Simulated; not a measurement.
Input:

Input:
```yaml
crystal:
  lattice:
    - [4.1852575082, 0.0, 0.0]
    - [0.0, 4.1852575082, 0.0]
    - [0.0, 0.0, 4.1852575082]
  atoms:
    - { symbol: In, position: [0.0, 0.0, 0.0] }
    - { symbol: Ag, position: [0.0, 0.5, 0.5] }
    - { symbol: Ag, position: [0.5, 0.0, 0.5] }
    - { symbol: Ag, position: [0.5, 0.5, 0.0] }
kpoints:
  mp_grid: { grid: [10, 10, 10] }
hamiltonian:
  xc: r2scan
  pseudopotentials: { kind: paw }
scf:
  occupations: { method: gaussian, width: 0.1 }
relax:
  f_tol: 0.01
  max_steps: 60
  cell: { stress_tol: 0.015 }
output: { eigenvalues: true }
```

Output (shortened):

```
Pseudopotential: In, paw, valence charge 13
Pseudopotential: Ag, paw, valence charge 19
Functional definition: r2SCAN
Crystal: 4 atoms, lattice volume = 73.311 Å³
Basis set: ecut = 500 eV, 1863 PW (Γ), exchange–correlation on 128×128×128 points (64 copies of the dense FFT grid, shifted against one another)
Bands: 42, of which v1, the nominal top of the filled ones, is band 35 counted from 1 (34 counted from 0)
Symmetry: 48 space group operations
Space group: Pm-3m (ITA 221), of the structure as read, at distance tolerance 4.2e-5 Å
k-points: 56 of 1000
SCF iter   1: F=—  HF=-28423.836328 eV  |F-HF|=—  |Δ(HF+E_count)|=         —  Δρ=9.93e-3  dr2=6.87e-2  dr2_τ=5.66e-3  ethr=1.77e-3  ⟨swp⟩=6.1  Hψ=8131  notcnv=0  defer=29
preconditioner: auto → Kerker (q_TF=auto, 2.707 Å⁻¹)
SCF iter   2: F=—  HF=-28423.829002 eV  |F-HF|=—  |Δ(HF+E_count)|=   7.33e-3  Δρ=4.79e-3  dr2=1.21e-2  dr2_τ=1.37e-3  ethr=9.81e-5  ⟨swp⟩=2.5  Hψ=3735  notcnv=0  defer=47
SCF iter   3: F=—  HF=-28423.828386 eV  |F-HF|=—  |Δ(HF+E_count)|=   6.16e-4  Δρ=1.60e-3  dr2=1.72e-3  dr2_τ=5.94e-5  ethr=1.72e-5  ⟨swp⟩=2.7  Hψ=3474  notcnv=0  defer=47
SCF iter   4: F=—  HF=-28423.828480 eV  |F-HF|=—  |Δ(HF+E_count)|=   9.42e-5  Δρ=4.32e-4  dr2=8.92e-5  dr2_τ=6.92e-6  ethr=2.46e-6  ⟨swp⟩=2.0  Hψ=3177  notcnv=0  defer=47
SCF iter   5: F=—  HF=-28423.828595 eV  |F-HF|=—  |Δ(HF+E_count)|=   1.15e-4  Δρ=1.33e-4  dr2=1.41e-5  dr2_τ=2.52e-7  ethr=1.27e-7  ⟨swp⟩=2.0  Hψ=3264  notcnv=0  defer=47
SCF iter   6: F=—  HF=-28423.828626 eV  |F-HF|=—  |Δ(HF+E_count)|=   3.08e-5  Δρ=5.17e-5  dr2=2.12e-6  dr2_τ=5.03e-8  ethr=2.01e-8  ⟨swp⟩=2.0  Hψ=3435  notcnv=0  defer=47
SCF iter   7: F=—  HF=-28423.828629 eV  |F-HF|=—  |Δ(HF+E_count)|=   2.82e-6  Δρ=1.40e-5  dr2=1.89e-7  dr2_τ=7.83e-9  ethr=3.03e-9  ⟨swp⟩=2.0  Hψ=3538  notcnv=0  defer=47
SCF iter   8: F=-28423.828629 eV  HF=-28423.828629 eV  |F-HF|=9.60e-10  |Δ(HF+E_count)|=   5.37e-8  Δρ=2.73e-6  dr2=9.94e-9  dr2_τ=2.92e-10  ethr=1.43e-10  ⟨swp⟩=9.0  Hψ=9877  notcnv=0
SCF 1 converged in 8 iterations: F = -28423.828629 eV  dr2 = 9.94e-9
relax step   1: F+E_penalty+E_count = -28423.82862906 eV  Δ(F+E_penalty+E_count) = +0.000e0 eV  max|allowed force component| = 0.0 eV/Å  Δτ_max = 0.0000 Å  P = +0.050 GPa  Ω = 73.311 Å³  (8 SCF iters, dr2 threshold 1.00e-7 eV, accepted)
Crystal: 4 atoms, lattice volume = 73.393 Å³
iter 1 solved again at ethr=3.59e-8 eV; its pass at ethr=3.10e-3 eV (dr2=2.51e-5 eV) is discarded
SCF iter   1: F=—  HF=-28423.828447 eV  |F-HF|=—  |Δ(HF+E_count)|=         —  Δρ=1.89e-4  dr2=2.84e-5  dr2_τ=9.69e-5  ethr=3.59e-8  ⟨swp⟩=2.0  Hψ=9746  notcnv=0
preconditioner: auto → Kerker (q_TF=auto, 2.707 Å⁻¹)
SCF iter   2: F=—  HF=-28423.828612 eV  |F-HF|=—  |Δ(HF+E_count)|=   1.65e-4  Δρ=5.75e-5  dr2=1.03e-6  dr2_τ=4.45e-7  ethr=3.59e-8  ⟨swp⟩=2.0  Hψ=4072  notcnv=0
SCF iter   3: F=—  HF=-28423.828587 eV  |F-HF|=—  |Δ(HF+E_count)|=   2.47e-5  Δρ=2.90e-5  dr2=3.32e-7  dr2_τ=3.66e-8  ethr=1.47e-9  ⟨swp⟩=2.9  Hψ=4310  notcnv=0
SCF iter   4: F=—  HF=-28423.828587 eV  |F-HF|=—  |Δ(HF+E_count)|=   2.41e-7  Δρ=7.96e-6  dr2=5.62e-8  dr2_τ=1.56e-9  ethr=4.75e-10  ⟨swp⟩=2.0  Hψ=4316  notcnv=0
SCF iter   5: F=-28423.828587 eV  HF=-28423.828587 eV  |F-HF|=6.40e-10  |Δ(HF+E_count)|=   1.25e-9  Δρ=1.66e-6  dr2=2.19e-9  dr2_τ=4.85e-11  ethr=8.94e-12  ⟨swp⟩=2.9  Hψ=8486  notcnv=0
SCF 2 converged in 5 iterations: F = -28423.828587 eV  dr2 = 2.19e-9
relax step   2: F+E_penalty+E_count = -28423.82858702 eV  Δ(F+E_penalty+E_count) = +4.204e-5 eV  max|allowed force component| = 0.0 eV/Å  Δτ_max = 0.0000 Å  P = -0.052 GPa  Ω = 73.393 Å³  energy of the carried Pulay correction = -4.151e-5 eV  (5 SCF iters, …
Crystal: 4 atoms, lattice volume = 73.351 Å³
iter 1 solved again at ethr=9.09e-9 eV; its pass at ethr=3.10e-3 eV (dr2=6.37e-6 eV) is discarded
SCF iter   1: F=—  HF=-28423.828578 eV  |F-HF|=—  |Δ(HF+E_count)|=         —  Δρ=9.47e-5  dr2=7.16e-6  dr2_τ=2.52e-5  ethr=9.09e-9  ⟨swp⟩=2.0  Hψ=9739  notcnv=0
preconditioner: auto → Kerker (q_TF=auto, 2.707 Å⁻¹)
SCF iter   2: F=—  HF=-28423.828615 eV  |F-HF|=—  |Δ(HF+E_count)|=   3.73e-5  Δρ=2.91e-5  dr2=2.75e-7  dr2_τ=1.12e-7  ethr=9.09e-9  ⟨swp⟩=2.0  Hψ=4078  notcnv=0
SCF iter   3: F=—  HF=-28423.828615 eV  |F-HF|=—  |Δ(HF+E_count)|=   1.05e-7  Δρ=1.46e-5  dr2=8.88e-8  dr2_τ=9.39e-9  ethr=3.93e-10  ⟨swp⟩=2.9  Hψ=4314  notcnv=0
SCF iter   4: F=—  HF=-28423.828615 eV  |F-HF|=—  |Δ(HF+E_count)|=   5.72e-8  Δρ=4.04e-6  dr2=1.52e-8  dr2_τ=4.04e-10  ethr=1.27e-10  ⟨swp⟩=2.0  Hψ=4312  notcnv=0
SCF iter   5: F=—  HF=-28423.828615 eV  |F-HF|=—  |Δ(HF+E_count)|=  6.29e-10  Δρ=8.32e-7  dr2=5.89e-10  dr2_τ=1.47e-11  ethr=2.17e-11  ⟨swp⟩=2.0  Hψ=3310  notcnv=0
SCF iter   6: F=—  HF=-28423.828615 eV  |F-HF|=—  |Δ(HF+E_count)|=  2.26e-10  Δρ=1.91e-7  dr2=2.83e-11  dr2_τ=5.90e-13  ethr=1.00e-12  ⟨swp⟩=2.0  Hψ=3366  notcnv=0
SCF iter   7: F=—  HF=-28423.828615 eV  |F-HF|=—  |Δ(HF+E_count)|=  6.18e-11  Δρ=1.24e-7  dr2=1.11e-11  dr2_τ=3.79e-13  ethr=1.00e-12  ⟨swp⟩=5.8  Hψ=9758  notcnv=0
SCF iter   8: F=-28423.828615 eV  HF=-28423.828615 eV  |F-HF|=7.28e-12  |Δ(HF+E_count)|=  7.28e-12  Δρ=4.20e-8  dr2=1.23e-12  dr2_τ=2.83e-14  ethr=1.00e-12  ⟨swp⟩=4.0  Hψ=9148  notcnv=0
SCF 3 converged in 8 iterations: F = -28423.828615 eV  dr2 = 1.23e-12
relax step   3: F+E_penalty+E_count = -28423.82861501 eV  Δ(F+E_penalty+E_count) = +1.406e-5 eV  max|allowed force component| = 0.0 eV/Å  Δτ_max = 0.0000 Å  P =  0.000 GPa  Ω = 73.351 Å³  energy of the carried Pulay correction = -2.037e-5 eV  (8 SCF iters, accepted)
Crystal: 4 atoms, lattice volume = 73.351 Å³
iter 1 solved again at ethr=5.27e-9 eV; its pass at ethr=3.10e-3 eV (dr2=3.69e-6 eV) is discarded
SCF iter   1: F=—  HF=-28423.828616 eV  |F-HF|=—  |Δ(HF+E_count)|=         —  Δρ=1.35e-7  dr2=6.35e-12  dr2_τ=4.83e-12  ethr=5.27e-9  ⟨swp⟩=4.0  Hψ=15680  notcnv=0
preconditioner: auto → Kerker (q_TF=auto, 2.707 Å⁻¹)
SCF iter   2: F=-28423.828616 eV  HF=-28423.828616 eV  |F-HF|=1.09e-11  |Δ(HF+E_count)|=  8.84e-10  Δρ=7.51e-8  dr2=1.60e-12  dr2_τ=1.25e-12  ethr=1.00e-12  ⟨swp⟩=6.9  Hψ=15118  notcnv=0
SCF 4 converged in 2 iterations: F = -28423.828616 eV  dr2 = 1.60e-12
relax step   4: F+E_penalty+E_count = -28423.82861578 eV  Δ(F+E_penalty+E_count) = -7.690e-7 eV  max|allowed force component| = 0.0 eV/Å  Δτ_max = 0.0000 Å  P = +0.000 GPa  Ω = 73.351 Å³  stress off target by 5.21e-5 GPa  SCF on the basis re-selected at this …
basis re-selected at this cell: Δ(F+E_penalty+E_count) = -7.690e-7 eV, ΔP = +0.000 GPa vs the last step
the relaxation is at rest under the 48 symmetry operations that the run kept from its start: a minimum is not shown …
SCF converged after 2 iterations
Stability not checked: this state was not tested for a lower state beside it, because too few of the mixer's solves of this state at the end of the SCF gave a …
Free energy (F): -28423.828616 eV
Harris-Foulkes:  -28423.828616 eV  (|F-HF|=1.09e-11)
Internal energy: -28423.823902 eV  (E = F + TS)
E sigma→0 (E₀):  -28423.826259 eV
Entropy (-TS):   -0.004714 eV (-1.179 meV/atom)
Fermi energy:    16.145359 eV
--- Per-component energies (eV) ---
  E_band       = -812.542891
  E_kinetic    = 1826.365907
  E_local      = -7991.634322  (includes V_loc(G=0)·N_el)
  E_nonlocal   = 610.334611
  E_hartree    = 3583.569668
  E_xc         = -736.686536
  E_vxc        = -896.629498  (∫ρ·V_xc dr)
  E_paw        = -15950.393505  (= ΣΔE_a)
  E_vpaw       = -1592.679205  (= ΣTr[D̂ρ^β])
  E_aug_tail   = 0.000167  (compensation charges beyond the density's cutoff)
  E_vtau       = 64.560122  (kinetic-family band-sum trace: ∫τ·v_τ [+ j·A + Jᵃ·Aᵃ] dr)
  E_ewald      = -9764.817504
  E_core_change = -0.562386  (= ΣΔE_core)
  E_smearing   = -0.004714  (= −TS)
  E_closure    = 0.000000  (closes the sum)
  Σ components = -28423.828616   (vs F -28423.828616, Δ=0.00e0)
  [band-id]    e_kinetic+e_local+e_nonlocal+2·e_hartree+e_vxc+e_vpaw+e_augmentation_tail+e_vtau = -812.542883   (vs E_band -812.542891, Δ=8.02e-6)
--- Forces (eV/Å), atoms counted from 1 ---
  atom   1  In     0.00000000     0.00000000     0.00000000
  atom   2  Ag     0.00000000     0.00000000     0.00000000
  atom   3  Ag     0.00000000     0.00000000     0.00000000
  atom   4  Ag     0.00000000     0.00000000     0.00000000
  max |Σ_I F_I| component: 0.0 eV/Å
--- Stress (GPa, compression-positive) ---
        0.000052       0.000000       0.000000
        0.000000       0.000052       0.000000
        0.000000       0.000000       0.000052
  P = ⅓ Tr σ = 0.0001 GPa (0.001 kbar)
--- Band table (eV; the first three rows and the last of 56) ---
  k-point 0: bands = ["-78.9425", "-78.9300", "-78.9300", "-41.5940", "-41.5940", "-41.5940", "-41.5618", "-41.5618", "-41.5618", "-41.4832", "-41.4832", "-41.4832", "0.6730", "0.6730", "0.7057", "0.7057", "0.7057", "6.5713", "9.2136", "9.8035", "9.8035", …
  k-point 1: bands = ["-78.9423", "-78.9303", "-78.9300", "-41.5929", "-41.5929", "-41.5924", "-41.5621", "-41.5621", "-41.5618", "-41.4849", "-41.4840", "-41.4840", "0.6751", "0.6802", "0.7063", "0.7073", "0.7073", "6.6679", "9.2646", "9.8161", "9.8322", …
  k-point 2: bands = ["-78.9415", "-78.9311", "-78.9300", "-41.5900", "-41.5900", "-41.5881", "-41.5630", "-41.5630", "-41.5620", "-41.4896", "-41.4860", "-41.4860", "0.6808", "0.6990", "0.7079", "0.7117", "0.7117", "6.9527", "9.4090", "9.8505", "9.9140", …
  k-point 55: bands = ["-78.9342", "-78.9342", "-78.9342", "-41.6044", "-41.6044", "-41.6044", "-41.5758", "-41.5318", "-41.5318", "-41.5318", "-41.4683", "-41.4683", "0.6748", "0.6748", "0.6748", "0.7798", "0.7798", "8.1114", "9.8156", "9.8156", "9.8156", …
--- Relaxed structure (3 steps of the walk, 2 accepted, 1 SCFs on fresh bases) ---
  F+E_penalty+E_count = -28423.82861578 eV   max|allowed force component| = 0.0 eV/Å   (the final SCF, on the basis selected at the relaxed cell)
  cell:  # Å, volume = 73.3511 Å³
    - [4.186028622901394, 0.0, 0.0]
    - [0.0, 4.186028622901394, 0.0]
    - [0.0, 0.0, 4.186028622901394]
  atoms:
    - { symbol: In, position: [-9.15517260498531e-46, 4.359606002373958e-48, 2.0926108811394994e-47] }
    - { symbol: Ag, position: [1.726392181542751e-46, 0.5, 0.5] }
    - { symbol: Ag, position: [0.5, -6.539453416182575e-47, 0.5] }
    - { symbol: Ag, position: [0.5, 0.5, -6.277832643418497e-47] }
```

Cost: about 80 core-seconds (a rough figure) on shared cores.

The workflow started from a Materials Project entry (that database holds measured and hypothetical structures alike); the Crystallography Open Database files this formula in space group No. 221, but the cells were not matched. Its standing as an ambient phase is unchecked. The r²SCAN relaxation kept the symmetry of its start; its stability against distortions is not shown here. The run is not spin-polarised. Scalar-relativistic: spin–orbit coupling is off unless named, which matters more the heavier the elements.

Potentials: the later of the program's two PAW sets.

The program is a plane-wave DFT code.
